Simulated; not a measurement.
The relaxed structure here is a generated cell of TiSi2: the first start was made by placing the elements on the sites of a structure type, and the end was not matched to a known phase here, so it may be hypothetical. Known forms of TiSi2 include space group No. 63, 70.

One stationary structure of TiSi2. Space group P4/mmm (No. 123). Level of theory: r2SCAN (plane waves to 500 eV, PAW, scalar-relativistic).

```xyz
3
Lattice="1.9490 -1.9497 0.0000 1.9490 1.9497 0.0000 0.0000 0.0000 5.9658" Properties=species:S:1:pos:R:3 pbc="T T T"
Ti     0.0000     0.0000     2.9829
Si     1.9490     0.0000     4.7920
Si     1.9490     0.0000     1.1738
```

For TiSi2, the volume per atom is 15.11 Å³, the density is 3.81 g/cm³ and the band gap is no gap (metallic). The density of states at the Fermi level comes out as about 0.21 states/eV/atom (0.05 eV Fermi–Dirac broadening, 17×17×8 k-mesh), the shortest distances comes out as Si–Si 2.35 Å; Si–Ti 2.66 Å; Ti–Ti 2.76 Å and the k-mesh is 17×17×8.

No spin polarisation in the result.

It was reached from a disturbed copy of a P-3m1 (No. 164) cell, against which it lies -0.28 eV/atom.
